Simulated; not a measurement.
## Property card for two-dimensional W₂H₂NO₂

W$_{2}$H$_{2}$NO$_{2}$:
```
CELL_PARAMETERS angstrom
      2.81220     0.00000     0.00000
     -1.40610     2.43544     0.00000
      0.00000     0.00000    42.00000
ATOMIC_POSITIONS crystal
  H  0.33333 0.66667 0.40611
  O  0.33333 0.66667 0.42956
  W  0.66667 0.33333 0.46446
  N  0.00000 0.00000 0.50000
  W  0.33333 0.66667 0.53554
  O  0.66667 0.33333 0.57044
  H  0.66667 0.33333 0.59389
```
The layer is periodic in x and y and isolated along z.

Method: PBE (plane waves, PAW). Lattice and atoms are relaxed at this level; other levels are named.

Structure:

In-plane lattice: a = 2.812 Å
Distance between the outermost nuclei: 7.89 Å

Electronic structure:

Electronic character: metallic
Work function: 2.60 eV
Gap with spin–orbit coupling: none

Phonons:

- Highest zone-centre frequency = 3343 cm⁻¹
- Dynamical stability at Γ = no clearly imaginary mode

Space group P-3m1 (M2XT2 MXene (fcc sites)-type). The layer was typed in or built on a layer type; whether it exists free-standing was not checked. Symmetry was held in the PBE relaxation. The workflow began spin-polarised and lost its moments. No Hubbard U is applied. As this level gives no gap, phonon frequencies hold no LO–TO term and depend on the k-mesh and smearing (Fermi–Dirac, 0.1 eV here). Scalar-relativistic: spin–orbit coupling is off unless named, which matters more the heavier the elements.

Potentials: the later of the program's two PAW sets.
